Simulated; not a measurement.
Given:

ZrN (rock salt)

```xyz
2
Lattice="0.0000 2.2932 2.2932 2.2932 0.0000 2.2932 2.2932 2.2932 0.0000" Properties=species:S:1:pos:R:3 pbc="T T T"
N      0.0000     0.0000     0.0000
Zr     2.2932     2.2932     2.2932
```

Scan: atom 1 (N, nearest neighbour Zr at 2.293 Å; its periodic images, 3.2 Å or more away, move with it) is displaced along Cartesian z, direction (0.000, 0.000, 1.000) in Cartesian axes, by s. The other atoms stay.

Calculation: r2SCAN (plane waves to 500 eV, PAW, scalar-relativistic). k mesh 14×14×14 (Γ-centred), Fermi-Dirac smearing 0.05 eV. Energies are smeared free energies. With partly filled bands, energies and forces of such displacements shift with the k mesh and the smearing. The PAW data are the program's earlier set. ZrN is run without spin polarisation. ZrN was relaxed with its symmetry unable to fall. ΔE is measured from the undisplaced structure.

The scan covers s from -0.230 to 0.230 Å in 11 points.

### Question
Is this a single well or a double well?

### Answer
A single well with its minimum at or next to zero displacement.

### Question
Is the energy the same for equal positive and negative displacements?

### Answer
Even: the same for both signs. With its periodic images moving along, the atom's site symmetry in this cell is m-3m.

### Question
What is the force constant k = d²E/ds² of this move at s = 0?

### Answer
10.6 eV/Å².

### Question
With two atoms in the cell this is the zone-centre optical mode. What wavenumber follows?

### Answer
487 cm⁻¹.

(A displaced cell: forces are minus the slopes of the energy, force constants its curvatures, and phonons follow from these.)
